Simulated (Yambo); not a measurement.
Yambo run on CsICl2 (space group R-3m, No. 166). The wavefunctions are norm-conserving PBEsol (Quantum ESPRESSO, 70 Ry, with spin-orbit coupling) ones on a 2×2×2 mesh (30 occupied bands); a = b = c = 5.4485 Å, α = β = γ = 69.50°.

Yambo input:

```
rim_cut
gw0
dyson
el_el_corr
HF_and_locXC
ppa
em1d
RandQpts= 1000000
RandGvec= 1 Ry
EXXRLvcs= 70 Ry
VXCRLvcs= 280 Ry
Chimod= "HARTREE"
% BndsRnXp
 1 | 398 |
%
NGsBlkXp= 7 Ry
% LongDrXp
 1.0 | 1.0 | 1.0 |
%
PPAPntXp= 27.2114 eV
% GbndRnge
 1 | 250 |
%
GTermKind= "none"
DysSolver= "n"
ExtendOut
% QPkrange
 2 | 2 | 31 | 31 |
 4 | 4 | 30 | 31 |
%
```

k points by index: 2 = L, 4 = Z.

Table of the .qp output:

```
#    K-point    Band    Eo [eV]    E [eV]    E-Eo [eV]    Vxc [eV]    Vnlxc [eV]    Sc|Eo [eV]    Sc|E [eV]    dSc/dw|Eo [eV]    Re(Z)    Im(Z)
#
    2    31    2.248165    3.459538    1.211374    -12.37549    -8.554838    -2.332902    -2.609277    -6.207860    0.814241    -0.001241
    4    30    0.000000    -1.158592    -1.158592    -12.26831    -15.60155    1.905801    2.174648    -6.313692    0.811670    -0.001395
    4    31    2.279829    3.530726    1.250896    -12.64246    -8.750422    -2.351233    -2.641145    -6.306192    0.811852    -0.001272
```
(The two width columns are left out.) Convergence of these settings isn't established.

Geometry relaxed with PBEsol.
